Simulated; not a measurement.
Theory: DFT PBEsol, scalar-relativistic, plane waves, PAW.

Settings: cutoff 420 eV, Γ-centred mesh 12×12×12 on the computed 3-atom cell, Gaussian smearing of 0.10 eV; no spin polarisation.

```
Sr Mg
1.0
    -2.12083    2.12083    6.69363
     2.12083   -2.12083    6.69363
     2.17311    2.17311   -6.69363
Sr Mg
2 1
Direct
  0.37916 0.37916 0.00000
  0.62084 0.62084 0.00000
  0.00000 0.00000 0.00000
```

Problem. Is this geometry at equilibrium? Which atom feels the largest force?

Solution. It isn't. Atom 1 (Sr) feels (0.00, 0.00, -1.44) eV/Å, 1.437 eV/Å in size, and symmetry-related atoms feel the same size.

Problem. Give all forces and the stress.

Solution.
```
atom Fx Fy Fz
 Sr1  0.000  0.000  -1.437
 Sr2  0.000  0.000   1.437
 Mg3  0.000  0.000   0.000
```
Stress (GPa, compression positive):
```
 0.06 -0.55  0.00
-0.55  0.06  0.00
 0.00  0.00  3.45
```

The PBEsol single point behind this (3 atoms in its input) took 17 s of wall time on one thread (processor not recorded). The program was a development build.
